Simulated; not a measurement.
Given:

ZnCr2S4:
```
ZnCr2S4
1.0
    0.00000     4.93959     4.93959
    4.93959     0.00000     4.93959
    4.93959     4.93959     0.00000
Zn Cr S
2 4 8
Direct
  0.25000   0.25000   0.25000
  0.00000   0.00000   0.00000
  0.62500   0.62500   0.62500
  0.12500   0.62500   0.62500
  0.62500   0.62500   0.12500
  0.62500   0.12500   0.62500
  0.38526   0.38526   0.38526
  0.40578   0.86474   0.86474
  0.38526   0.38526   0.84422
  0.86474   0.40578   0.86474
  0.84422   0.38526   0.38526
  0.86474   0.86474   0.86474
  0.38526   0.84422   0.38526
  0.86474   0.86474   0.40578
```
The run is spin-polarised.

This is the PBEsol-relaxed structure.

All from plane-wave PAW PBEsol, unless another level is named. Give the magnetic order.

ferromagnetic.

Space group Fd-3m (spinel). The workflow started from an entry of the Crystallography Open Database (COD). Whether it is the stable phase at ambient conditions was not checked. Symmetry was held in the PBEsol relaxation; its stability against distortions is not shown here. Magnetic state: ferromagnetic, chosen from 2 collinear starts compared on coarse meshes (ties went to the first, and starts can fall back to one state), not a proven ground state. No Hubbard U is applied.

Potentials: the later of the program's two PAW sets.
